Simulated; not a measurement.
Ti2CO2:
```xyz
5
Lattice="3.0294 0.0000 0.0000 -1.5147 2.6236 0.0000 0.0000 0.0000 35.0000" Properties=species:S:1:pos:R:3 pbc="T T F"
O      0.0000     1.7490    15.2870
Ti     1.5147     0.8745    16.1933
C      0.0000     0.0000    17.5000
Ti     0.0000     1.7490    18.8067
O      1.5147     0.8745    19.7130
```
The layer is periodic in x and y and isolated along z.

Relaxed with PBE. Independent particles, no excitons; A = (ω/c) L ε₂ for a thin sheet at normal incidence, 0.1 eV broadening.

Problem. Tabulate the absorbance from PBE (plane waves, PAW).

Solution. 

```csv
E (eV),A xx (%)
0.2,0.0
0.4,0.0
0.6,1.0
0.8,3.5
1.0,3.4
1.2,3.8
1.4,4.7
1.6,7.7
1.8,11.1
2.0,22.7
2.2,16.2
2.4,11.0
2.6,8.3
2.8,6.7
3.0,6.1
3.2,6.1
3.4,6.4
3.6,8.8
3.8,10.8
4.0,13.1
4.2,16.5
4.4,22.1
4.6,15.6
4.8,12.8
5.0,12.0
5.2,21.8
5.4,24.1
5.6,16.0
5.8,14.8
6.0,17.6
6.2,22.6
6.4,27.7
6.6,19.2
6.8,20.2
7.0,20.0
7.2,14.6
7.4,9.0
7.6,13.7
7.8,13.7
8.0,11.1
```

Space group P-3m1 (M2XT2 MXene (fcc sites)-type). The layer was typed in or built on a layer type; whether it exists free-standing was not checked. The cell was relaxed with PBE under the symmetry of its start; whether a distortion lowers the energy is not shown. No spin polarisation was allowed.

Potentials: the later of the program's two PAW sets.
